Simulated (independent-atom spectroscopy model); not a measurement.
SmP₃O₉: electron backscattering and penetration

Material: SmP₃O₉, density 3.779 g/cm³ (from a DFT-relaxed cell). Monte Carlo simulation with 6000 electron tracks, free-atom Dirac elastic cross sections and the Joy-Luo stopping power; no straggling, secondaries or channelling.

Beam tilt 0° from the normal.

```tsv
beam (keV)	backscatter coefficient	mean exit energy / beam energy	depth holding 99 % of tracks (nm)	median deposition depth (nm)	radius holding 90 % of exits (nm)
7	0.24	0.67	420	140	230
25	0.25	0.67	3400	1200	1900
30	0.26	0.67	4700	1500	2700
```

Run: 1.9 s of CPU time on 1 thread of Intel(R) Xeon(R) Processor @ 2.60GHz (shared host), peak memory 0.87 GiB.
